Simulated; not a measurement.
A starting guess for Si:

```yaml
crystal:
  lattice:
    - [-1.66000, 1.66000, 2.97513]
    - [1.66000, -1.66000, 2.97513]
    - [1.66000, 1.66000, -2.97513]
  atoms:
    - { symbol: Si, position: [0.19411, 0.19411, 0.00000] }
    - { symbol: Si, position: [0.80589, 0.80589, 0.00000] }
```

Problem. What pressure and largest force component does r²SCAN in a plane-wave PAW code find here?

Solution. 7.1 GPa and 0.08 eV/Å.

Problem. Cell and atoms are relaxed under the start's symmetry. What changes?

Solution. The volume grows by 6.7 % and the energy changes by -27 meV/atom; space group I4/mmm. Structure at the end of this first relaxation, on a coarse k-mesh:
```yaml
crystal:
  lattice:
    - [-1.68260, 1.68260, 3.08982]
    - [1.68260, -1.68260, 3.08982]
    - [1.68260, 1.68260, -3.08982]
  atoms:
    - { symbol: Si, position: [0.19094, 0.19094, 0.00000] }
    - { symbol: Si, position: [0.80906, 0.80906, 0.00000] }
```

The start of the workflow was typed in or built on a structure type; the Crystallography Open Database copy checked does not list it. It is not the phase usual at ambient conditions (space group No. 227). The r²SCAN relaxation kept the symmetry of its start; its stability against distortions is not shown here.

Potentials: the later of the program's two PAW sets.
